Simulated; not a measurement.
## How far is this SiW2 from the hull?

Method: DFT PBE, scalar-relativistic, plane waves, PAW. Settings: cutoff 420 eV, Γ-centred meshes spaced at most about 0.3 Å⁻¹, and about 0.25 Å⁻¹ or finer for metals (2π included), Gaussian smearing. No spin polarisation.

Energies over the elements count from the elements' standard structures at the same level, with no fitted energy shifts.

All energies are static (0 K, no zero-point motion). Spin–orbit coupling, which can matter for W, is left out.

The competitors are the elements and 4 reference phases of this chemical system (from databases or known types: Si2W, Si2W3, Si3W5, SiW), relaxed at the same level; other known phases may be missing.

The candidate was reached from: a relaxed cell, shaken at random and relaxed again.

```
Si W
1.0
     2.74879    0.00000    0.00000
     0.00000    4.19046    0.00000
    -1.00735    0.00000    8.00150
Si W
2 4
Cartesian
  -0.3971 3.1428 6.1597
  2.1385 1.0476 1.8418
  -0.0372 1.0476 4.6372
  0.7138 3.1428 0.8270
  1.7787 3.1428 3.3643
  1.0276 1.0476 7.1745
```

**Question.** Where does it stand against these competitors?

**Answer.** Not stable. Its formation energy is 0.117 eV/atom. The lowest competing mixture at this composition is this:

| phase | space group | source | share of atoms | ΔE_f (eV/atom) |
| --- | --- | --- | --- | --- |
| W | - | element | 0.5000 | 0.000 |
| Si2W | I4/mmm (No. 139) | Materials Project | 0.5000 | -0.339 |

The mixture lies at -0.170 eV/atom, and the candidate lies 0.29 eV/atom above it. The candidate matches no cell in the subsets of the Crystallography Open Database and the Materials Project at hand. A phase this far over the hull is unlikely to be made.
